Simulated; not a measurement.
Bi$_{2}$Te$_{3}$:
Space group R-3m, hexagonal axes (No. 166); a = b = 4.387 Å, c = 30.286 Å, α = β = 90.00°, γ = 120.00°

| atom | site | symmetry | x | y | z |
|---|---|---|---|---|---|
| Bi | 6c | 3m | 0.0000 | 0.0000 | 0.4002 |
| Te | 6c | 3m | 0.0000 | 0.0000 | 0.2093 |
| Te | 3a | -3m | 0.0000 | 0.0000 | 0.0000 |
(The calculation used a cell of 5 atoms; values per cell refer to that cell.)

Relaxed at zero pressure with PBE+D3(BJ) in a plane-wave PAW code.

Problem. The volume is raised by 3 % and shape and atoms relax at that volume. What pressure results, and how do the axes share the change?

Solution. -1.0 GPa; a 0.7 %, b 0.7 %, c 1.6 %; the energy rises by 3 meV/atom.

Problem. The gap sampled on the k-mesh is 0.27 eV before. And after?

Solution. 0.31 eV.

Problem. Give the new structure.

Solution. 
Space group R-3m, hexagonal axes (No. 166); a = 4.418 Å, b = 4.418 Å, c = 30.759 Å, α = 90.00°, β = 90.00°, γ = 120.00°

```
atom  site  symmetry       x       y       z
----  ----  --------  ------  ------  ------
Bi      6c        3m  0.0000  0.0000  0.3995
Te      6c        3m  0.0000  0.0000  0.2110
Te      3a       -3m  0.0000  0.0000  0.0000
```

The phase is kept; no other phase was compared at this pressure.

The PBE+D3(BJ) relaxation kept the symmetry of its start. Spin–orbit coupling is left out wherever it is not named.

Potentials: the earlier of the program's two PAW sets.
